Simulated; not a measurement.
CaSnF₆:
```
CELL_PARAMETERS angstrom
      2.62101     1.51324     4.95604
     -2.62101     1.51324     4.95604
      0.00000    -3.02648     4.95604
ATOMIC_POSITIONS crystal
  Ca 0.00000 0.00000 0.00000
  Sn 0.50000 0.50000 0.50000
  F  0.59563 0.26558 0.87094
  F  0.40437 0.73442 0.12906
  F  0.26558 0.87094 0.59563
  F  0.73442 0.12906 0.40437
  F  0.87094 0.59563 0.26558
  F  0.12906 0.40437 0.73442
```

x, y and z are the axes in which the lattice vectors are written.

Q: Give the high-frequency dielectric tensor and the Born effective charge tensors of the independent atoms from DFPT, the unnamed program at the LDA level (PAW).

A: 
ε∞:
```
2.16  0.00  0.00
0.00  2.16  0.00
0.00  0.00  2.21
```
Z* of atom 1 (Ca), rows: field, columns: displacement, in e:
```
 2.40   0.22   0.00
-0.22   2.40   0.00
 0.00   0.00   2.68
```
Z* of atom 2 (Sn), rows: field, columns: displacement, in e:
```
 3.65  -0.20   0.00
 0.20   3.65   0.00
 0.00   0.00   3.71
```
Z* of atom 3 (F), rows: field, columns: displacement, in e:
```
-1.09   0.26  -0.40
 0.27  -0.93   0.30
-0.40   0.27  -1.06
```

Space group R-3. The workflow started from a Materials Project entry (that database holds measured and hypothetical structures alike); the Crystallography Open Database copy checked does not list it. Whether it is the stable phase at ambient conditions was not checked. Symmetry was held in the LDA relaxation; whether a distortion lowers the energy is not shown. Scalar-relativistic: spin–orbit coupling is off unless named, which matters more the heavier the elements.

Potentials: the later of the program's two PAW sets.
